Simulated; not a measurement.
A run. Input:

Input:
```yaml
crystal:
  lattice:
    - [2.8263876279, 0.0, 0.0]
    - [0.0, 2.8263876279, 0.0]
    - [0.0, 0.0, 4.0640397653]
  atoms:
    - { symbol: Ti, position: [0.5, 0.5, 0.5] }
    - { symbol: Al, position: [0.0, 0.0, 0.0] }
kpoints:
  mp_grid: { grid: [14, 14, 10] }
basis: { xc_grid: 2 }
hamiltonian:
  xc: pbe
  pseudopotentials: { kind: paw }
scf:
  occupations: { method: gaussian, width: 0.1 }
relax:
  f_tol: 0.01
  max_steps: 60
  cell: { stress_tol: 0.015 }
output: { eigenvalues: true }
```

Output (shortened):

```
Pseudopotential: Ti, paw, valence charge 12
Pseudopotential: Al, paw, valence charge 3
Functional definition: PBE
Crystal: 2 atoms, lattice volume = 32.465 Å³
Basis set: ecut = 420 eV, 649 PW (Γ), exchange–correlation on 40×40×60 points (8 copies of the dense FFT grid, shifted against one another)
Bands: 12, of which v1, the nominal top of the filled ones, is band 8 counted from 1 (7 counted from 0)
Symmetry: 16 space group operations
Space group: P4/mmm (ITA 123), of the structure as read, at distance tolerance 3.2e-5 Å
k-points: 216 of 1960
SCF iter   1: F=—  HF=-3037.984393 eV  |F-HF|=—  |Δ(HF+E_count)|=         —  Δρ=3.60e-3  dr2=3.51e-3  ethr=1.77e-3  ⟨swp⟩=4.9  Hψ=13060  notcnv=0
preconditioner: auto → none
SCF iter   2: F=—  HF=-3037.984040 eV  |F-HF|=—  |Δ(HF+E_count)|=   3.52e-4  Δρ=2.12e-3  dr2=1.63e-3  ethr=2.34e-5  ⟨swp⟩=1.0  Hψ=4320  notcnv=0
SCF iter   3: F=—  HF=-3037.983882 eV  |F-HF|=—  |Δ(HF+E_count)|=   1.58e-4  Δρ=1.30e-4  dr2=1.59e-6  ethr=1.09e-5  ⟨swp⟩=1.8  Hψ=2951  notcnv=0
SCF iter   4: F=—  HF=-3037.983920 eV  |F-HF|=—  |Δ(HF+E_count)|=   3.73e-5  Δρ=3.40e-5  dr2=1.24e-7  ethr=1.06e-8  ⟨swp⟩=2.1  Hψ=3972  notcnv=0
iter 5 did not close the SCF: its close was put off for the readings that it lacked (scf_convergence_deferred on its scf_iter line)
SCF iter   5: F=-3037.983920 eV  HF=-3037.983920 eV  |F-HF|=1.77e-8  |Δ(HF+E_count)|=   1.12e-7  Δρ=7.24e-6  dr2=2.34e-8  ethr=8.27e-10  ⟨swp⟩=2.8  Hψ=4209  notcnv=0
SCF iter   6: F=-3037.983920 eV  HF=-3037.983920 eV  |F-HF|=3.73e-11  |Δ(HF+E_count)|=   8.31e-9  Δρ=8.02e-7  dr2=1.18e-10  ethr=1.56e-10  ⟨swp⟩=2.0  Hψ=8348  notcnv=0
SCF 1 converged in 6 iterations: F = -3037.983920 eV  dr2 = 1.18e-10
relax step   1: F+E_penalty+E_count = -3037.98391961 eV  Δ(F+E_penalty+E_count) = +0.000e0 eV  max|allowed force component| = 0.0 eV/Å  Δτ_max = 0.0000 Å  P = +0.005 GPa  Ω = 32.465 Å³  (6 SCF iters, dr2 threshold 1.00e-7 eV, accepted)
Crystal: 2 atoms, lattice volume = 32.470 Å³
iter 1 solved again at ethr=3.28e-8 eV; its pass at ethr=3.10e-3 eV (dr2=4.92e-6 eV) is discarded
SCF iter   1: F=—  HF=-3037.984031 eV  |F-HF|=—  |Δ(HF+E_count)|=         —  Δρ=1.89e-4  dr2=8.48e-6  ethr=3.28e-8  ⟨swp⟩=2.1  Hψ=16284  notcnv=0
preconditioner: auto → none
SCF iter   2: F=—  HF=-3037.984064 eV  |F-HF|=—  |Δ(HF+E_count)|=   3.23e-5  Δρ=7.53e-5  dr2=8.59e-7  ethr=3.28e-8  ⟨swp⟩=2.2  Hψ=3545  notcnv=0
iter 3 did not close the SCF: its close was put off for the readings that it lacked (scf_convergence_deferred on its scf_iter line)
SCF iter   3: F=-3037.984064 eV  HF=-3037.984064 eV  |F-HF|=3.62e-8  |Δ(HF+E_count)|=   2.16e-7  Δρ=2.81e-5  dr2=1.08e-7  ethr=5.73e-9  ⟨swp⟩=1.0  Hψ=2592  notcnv=0
iter 4 did not close the SCF: its close was put off for the readings that it lacked (scf_convergence_deferred on its scf_iter line)
SCF iter   4: F=-3037.984064 eV  HF=-3037.984064 eV  |F-HF|=2.29e-10  |Δ(HF+E_count)|=   4.40e-8  Δρ=1.72e-6  dr2=5.91e-10  ethr=7.22e-10  ⟨swp⟩=1.8  Hψ=3092  notcnv=0
iter 5 did not close the SCF: its close was put off for the readings that it lacked (scf_convergence_deferred on its scf_iter line)
SCF iter   5: F=-3037.984064 eV  HF=-3037.984064 eV  |F-HF|=2.00e-11  |Δ(HF+E_count)|=  3.37e-11  Δρ=3.76e-7  dr2=2.87e-11  ethr=3.94e-12  ⟨swp⟩=2.5  Hψ=4220  notcnv=0
SCF iter   6: F=-3037.984064 eV  HF=-3037.984064 eV  |F-HF|=0.00e0  |Δ(HF+E_count)|=  7.28e-12  Δρ=6.07e-8  dr2=5.67e-13  ethr=1.00e-12  ⟨swp⟩=1.0  Hψ=6093  notcnv=0
SCF 2 converged in 6 iterations: F = -3037.984064 eV  dr2 = 5.67e-13
relax step   2: F+E_penalty+E_count = -3037.98406380 eV  Δ(F+E_penalty+E_count) = -1.442e-4 eV  max|allowed force component| = 0.0 eV/Å  Δτ_max = 0.0000 Å  P = -0.009 GPa  Ω = 32.470 Å³  energy of the carried Pulay correction = -1.695e-6 eV  (6 SCF iters, dr2 …
Crystal: 2 atoms, lattice volume = 32.465 Å³
iter 1 solved again at ethr=8.34e-10 eV; its pass at ethr=3.10e-3 eV (dr2=1.25e-7 eV) is discarded
SCF iter   1: F=—  HF=-3037.984033 eV  |F-HF|=—  |Δ(HF+E_count)|=         —  Δρ=2.62e-5  dr2=2.04e-7  ethr=8.34e-10  ⟨swp⟩=2.1  Hψ=16071  notcnv=0
preconditioner: auto → none
SCF iter   2: F=—  HF=-3037.984067 eV  |F-HF|=—  |Δ(HF+E_count)|=   3.36e-5  Δρ=1.03e-5  dr2=1.63e-8  ethr=8.34e-10  ⟨swp⟩=2.5  Hψ=3874  notcnv=0
SCF iter   3: F=—  HF=-3037.984067 eV  |F-HF|=—  |Δ(HF+E_count)|=   4.41e-9  Δρ=4.18e-6  dr2=2.37e-9  ethr=1.09e-10  ⟨swp⟩=1.0  Hψ=2601  notcnv=0
iter 4 did not close the SCF: its close was put off for the readings that it lacked (scf_convergence_deferred on its scf_iter line)
SCF iter   4: F=-3037.984067 eV  HF=-3037.984067 eV  |F-HF|=1.36e-12  |Δ(HF+E_count)|=   1.17e-9  Δρ=2.36e-7  dr2=1.05e-11  ethr=1.58e-11  ⟨swp⟩=2.1  Hψ=3105  notcnv=0
iter 5 did not close the SCF: its close was put off for the readings that it lacked (scf_convergence_deferred on its scf_iter line)
SCF iter   5: F=-3037.984067 eV  HF=-3037.984067 eV  |F-HF|=9.09e-13  |Δ(HF+E_count)|=  3.64e-12  Δρ=2.06e-8  dr2=8.07e-14  ethr=1.00e-12  ⟨swp⟩=1.0  Hψ=2592  notcnv=0
iter 6 did not close the SCF: its close was put off for the readings that it lacked (scf_convergence_deferred on its scf_iter line)
SCF iter   6: F=-3037.984067 eV  HF=-3037.984067 eV  |F-HF|=0.00e0  |Δ(HF+E_count)|=  4.55e-13  Δρ=5.08e-9  dr2=3.75e-15  ethr=1.00e-12  ⟨swp⟩=1.0  Hψ=2592  notcnv=0
iter 7 did not close the SCF: its close was put off for the readings that it lacked (scf_convergence_deferred on its scf_iter line)
SCF iter   7: F=-3037.984067 eV  HF=-3037.984067 eV  |F-HF|=9.09e-13  |Δ(HF+E_count)|=  9.09e-13  Δρ=8.60e-10  dr2=6.90e-17  ethr=1.00e-12  ⟨swp⟩=1.0  Hψ=2592  notcnv=0
SCF iter   8: F=-3037.984067 eV  HF=-3037.984067 eV  |F-HF|=9.09e-13  |Δ(HF+E_count)|=    0.00e0  Δρ=1.37e-10  dr2=2.79e-18  ethr=1.00e-12  ⟨swp⟩=1.0  Hψ=6048  notcnv=0
SCF 3 converged in 8 iterations: F = -3037.984067 eV  dr2 = 2.79e-18
relax step   3: F+E_penalty+E_count = -3037.98406705 eV  Δ(F+E_penalty+E_count) = -3.252e-6 eV  max|allowed force component| = 0.0 eV/Å  Δτ_max = 0.0000 Å  P = +0.008 GPa  Ω = 32.465 Å³  energy of the carried Pulay correction = -4.471e-7 eV  (8 SCF iters, accepted)
Crystal: 2 atoms, lattice volume = 32.465 Å³
iter 1 solved again at ethr=3.31e-9 eV; its pass at ethr=3.10e-3 eV (dr2=4.96e-7 eV) is discarded
SCF iter   1: F=—  HF=-3037.984031 eV  |F-HF|=—  |Δ(HF+E_count)|=         —  Δρ=5.36e-5  dr2=2.05e-8  ethr=3.31e-9  ⟨swp⟩=3.1  Hψ=20762  notcnv=0
preconditioner: auto → none
SCF iter   2: F=—  HF=-3037.984066 eV  |F-HF|=—  |Δ(HF+E_count)|=   3.52e-5  Δρ=2.68e-5  dr2=5.04e-9  ethr=1.36e-10  ⟨swp⟩=2.3  Hψ=3686  notcnv=0
SCF iter   3: F=—  HF=-3037.984067 eV  |F-HF|=—  |Δ(HF+E_count)|=   5.45e-7  Δρ=2.04e-6  dr2=1.33e-10  ethr=3.36e-11  ⟨swp⟩=1.5  Hψ=2988  notcnv=0
SCF iter   4: F=—  HF=-3037.984067 eV  |F-HF|=—  |Δ(HF+E_count)|=   2.83e-9  Δρ=2.87e-7  dr2=1.43e-11  ethr=1.00e-12  ⟨swp⟩=2.3  Hψ=3433  notcnv=0
SCF iter   5: F=—  HF=-3037.984067 eV  |F-HF|=—  |Δ(HF+E_count)|=  8.19e-12  Δρ=1.41e-7  dr2=3.03e-12  ethr=1.00e-12  ⟨swp⟩=1.0  Hψ=2592  notcnv=0
iter 6 did not close the SCF: its close was put off for the readings that it lacked (scf_convergence_deferred on its scf_iter line)
SCF iter   6: F=-3037.984067 eV  HF=-3037.984067 eV  |F-HF|=9.09e-13  |Δ(HF+E_count)|=  2.73e-12  Δρ=2.34e-8  dr2=1.04e-13  ethr=1.00e-12  ⟨swp⟩=1.0  Hψ=2592  notcnv=0
iter 7 did not close the SCF: its close was put off for the readings that it lacked (scf_convergence_deferred on its scf_iter line)
SCF iter   7: F=-3037.984067 eV  HF=-3037.984067 eV  |F-HF|=9.09e-13  |Δ(HF+E_count)|=  9.09e-13  Δρ=5.78e-9  dr2=4.84e-15  ethr=1.00e-12  ⟨swp⟩=1.0  Hψ=2592  notcnv=0
iter 8 did not close the SCF: its close was put off for the readings that it lacked (scf_convergence_deferred on its scf_iter line)
SCF iter   8: F=-3037.984067 eV  HF=-3037.984067 eV  |F-HF|=9.09e-13  |Δ(HF+E_count)|=  9.09e-13  Δρ=9.36e-10  dr2=1.45e-16  ethr=1.00e-12  ⟨swp⟩=1.0  Hψ=2592  notcnv=0
iter 9 did not close the SCF: its close was put off for the readings that it lacked (scf_convergence_deferred on its scf_iter line)
SCF iter   9: F=-3037.984067 eV  HF=-3037.984067 eV  |F-HF|=0.00e0  |Δ(HF+E_count)|=    0.00e0  Δρ=2.17e-10  dr2=7.50e-18  ethr=1.00e-12  ⟨swp⟩=1.0  Hψ=2592  notcnv=0
SCF iter  10: F=-3037.984067 eV  HF=-3037.984067 eV  |F-HF|=1.36e-12  |Δ(HF+E_count)|=  4.55e-13  Δρ=3.28e-12  dr2=0.0  ethr=1.00e-12  ⟨swp⟩=1.0  Hψ=6048  notcnv=0
SCF 4 converged in 10 iterations: F = -3037.984067 eV  dr2 = 0.0
relax step   4: F+E_penalty+E_count = -3037.98406673 eV  Δ(F+E_penalty+E_count) = +3.216e-7 eV  max|allowed force component| = 0.0 eV/Å  Δτ_max = 0.0000 Å  P = +0.009 GPa  Ω = 32.465 Å³  stress off target by 1.02e-2 GPa  SCF on the basis re-selected at this …
basis re-selected at this cell: Δ(F+E_penalty+E_count) = +3.216e-7 eV, ΔP = +0.000 GPa vs the last step
the relaxation is at rest under the 16 symmetry operations that the run kept from its start: a minimum is not shown …
SCF converged after 10 iterations
Stability not checked: this state was not tested for a lower state beside it, because too few of the mixer's solves of this state at the end of the SCF gave a …
Free energy (F): -3037.984067 eV
Harris-Foulkes:  -3037.984067 eV  (|F-HF|=1.36e-12)
Internal energy: -3037.975545 eV  (E = F + TS)
E sigma→0 (E₀):  -3037.979806 eV
Entropy (-TS):   -0.008522 eV (-4.261 meV/atom)
Fermi energy:    10.981623 eV
--- Per-component energies (eV) ---
  E_band       = -164.835933
  E_kinetic    = 296.439175
  E_local      = -1077.987005  (includes V_loc(G=0)·N_el)
  E_nonlocal   = 19.102578
  E_hartree    = 462.239410
  E_xc         = -137.739282
  E_vxc        = -151.613483  (∫ρ·V_xc dr)
  E_paw        = -1515.539058  (= ΣΔE_a)
  E_vpaw       = -175.256144  (= ΣTr[D̂ρ^β])
  E_aug_tail   = 0.000126  (compensation charges beyond the density's cutoff)
  E_ewald      = -1084.491489
  E_smearing   = -0.008522  (= −TS)
  E_closure    = 0.000000  (closes the sum)
  Σ components = -3037.984067   (vs F -3037.984067, Δ=0.00e0)
  [band-id]    e_kinetic+e_local+e_nonlocal+2·e_hartree+e_vxc+e_vpaw+e_augmentation_tail = -164.835933   (vs E_band -164.835933, Δ=7.30e-10)
--- Forces (eV/Å), atoms counted from 1 ---
  atom   1  Ti     0.00000000     0.00000000     0.00000000
  atom   2  Al     0.00000000     0.00000000     0.00000000
  max |Σ_I F_I| component: 0.0 eV/Å
--- Stress (GPa, compression-positive) ---
        0.007752       0.000000       0.000000
        0.000000       0.007752       0.000000
        0.000000       0.000000       0.010192
  P = ⅓ Tr σ = 0.0086 GPa (0.086 kbar)
--- Band table (eV; the first three rows and the last of 216) ---
  k-point 0: bands = ["-45.6270", "-22.0294", "-21.5893", "-21.5893", "1.9373", "9.1025", "10.1280", "10.5805", "13.1365", "13.1365", "14.2827", "17.1046"]
  k-point 1: bands = ["-45.6270", "-22.0310", "-21.5893", "-21.5893", "2.0284", "8.6791", "10.1432", "10.7972", "13.0997", "13.0997", "14.2840", "17.4070"]
  k-point 2: bands = ["-45.6268", "-22.0352", "-21.5891", "-21.5891", "2.2931", "7.8176", "10.1836", "11.1248", "13.0075", "13.0075", "14.2873", "18.1938"]
  k-point 215: bands = ["-45.5115", "-21.9983", "-21.9983", "-21.9280", "8.4663", "8.7216", "8.7216", "12.7351", "13.0975", "13.6698", "15.1405", "15.1405"]
--- Relaxed structure (3 steps of the walk, 3 accepted, 1 SCFs on fresh bases) ---
  F+E_penalty+E_count = -3037.98406673 eV   max|allowed force component| = 0.0 eV/Å   (the final SCF, on the basis selected at the relaxed cell)
  cell:  # Å, volume = 32.4653 Å³
    - [2.8217917969592374, 0.0, 0.0]
    - [0.0, 2.8217917969592374, 0.0]
    - [0.0, 0.0, 4.077267010990926]
  atoms:
    - { symbol: Ti, position: [0.5, 0.5, 0.5] }
    - { symbol: Al, position: [0.0, 0.0, 0.0] }
```

Cost: roughly 26 core-seconds on shared cores.

Symmetry was held in the PBE relaxation. The run is not spin-polarised.

Potentials: the later of the program's two PAW sets.

The program is a plane-wave DFT code.
